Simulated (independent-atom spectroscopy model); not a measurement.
## X-ray reflectivity of SiC / C / CoSi₂ / MgO

Calculated: specular X-ray reflectivity by Parratt recursion with Névot-Croce roughness and Henke factors; no beam divergence or background; θ is the grazing angle of incidence, not 2θ. Photon energy 17479.3 eV; layers from the top.

| layer | density (g/cm³) | thickness (nm) | roughness of its top (nm) |
| --- | --- | --- | --- |
| SiC | 3.03 | 21 | 0.58 |
| C | 1.95 | 5.72 | 0.43 |
| CoSi₂ | 4.72 | 8.04 | 0.3 |
| MgO | 3.58 | substrate | 0.85 |

(θ (°), log₁₀ R): (0.060, 0.00), (0.070, 0.00), (0.080, 0.00), (0.090, 0.00), (0.100, -0.01), (0.110, -0.01), (0.120, -0.07), (0.130, -0.30), (0.140, -0.36), (0.150, -0.70), (0.160, -1.41), (0.170, -1.12), (0.180, -0.91), (0.190, -0.95), (0.200, -1.21), (0.210, -1.74), (0.220, -2.51), (0.230, -2.11), (0.240, -1.86), (0.250, -1.85), (0.260, -2.01), (0.270, -2.29), (0.280, -2.73), (0.290, -3.51), (0.300, -3.75), (0.310, -2.99), (0.320, -2.68), (0.330, -2.60), (0.340, -2.71), (0.350, -3.05), (0.360, -3.97), (0.370, -3.90), (0.380, -3.15), (0.390, -2.92), (0.400, -2.94), (0.410, -3.18), (0.420, -3.79), (0.430, -4.75), (0.440, -3.60), (0.450, -3.22), (0.460, -3.11), (0.470, -3.17), (0.480, -3.38), (0.490, -3.80), (0.500, -4.62), (0.510, -4.43), (0.520, -3.84), (0.530, -3.57), (0.540, -3.47), (0.550, -3.50), (0.560, -3.66), (0.570, -3.98), (0.580, -4.55), (0.590, -4.60), (0.600, -4.09), (0.610, -3.84), (0.620, -3.77), (0.630, -3.86), (0.640, -4.12), (0.650, -4.66)

The reflectivity stays below one half from 0.13° on. Away from its ends the grid shows 7 minima deeper than 0.02 in log₁₀ R, and log₁₀ R is -4.7 at 0.65°.
